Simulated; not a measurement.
GaN:
```xyz
2
Lattice="0.0000 2.1084 2.1084 2.1084 0.0000 2.1084 2.1084 2.1084 0.0000" Properties=species:S:1:pos:R:3 pbc="T T T"
N      0.0000     0.0000     0.0000
Ga     2.1084     2.1084     2.1084
```

Relaxed with plane-wave PAW r²SCAN. Indices refer to the conventional cell of Fm-3m, a = b = c = 4.217 Å, α = β = γ = 90.00°.

**Question.** Simulate the powder diffraction pattern (Cu Kα, λ = 1.54184 Å; lines above 1 %) up to 2θ = 90°.

**Answer.** Simulated powder pattern, Cu Kα, λ = 1.54184 Å (kinematic, ideal powder, no thermal factors, no anomalous dispersion; the 30 strongest lines at most, above 1 %, up to 2θ = 90°):

```csv
2θ (°),d (Å),I/Imax (%),hkl
36.92,2.435,100,(111)
42.89,2.108,100,(200)
62.27,1.491,61,(220)
74.65,1.271,40,(311)
78.59,1.217,19,(222)
```

This is a known high-pressure phase of the composition, computed here at zero pressure and temperature. The r²SCAN relaxation kept the symmetry of its start; phonons on a q-mesh show no instability.

Potentials: the later of the program's two PAW sets.
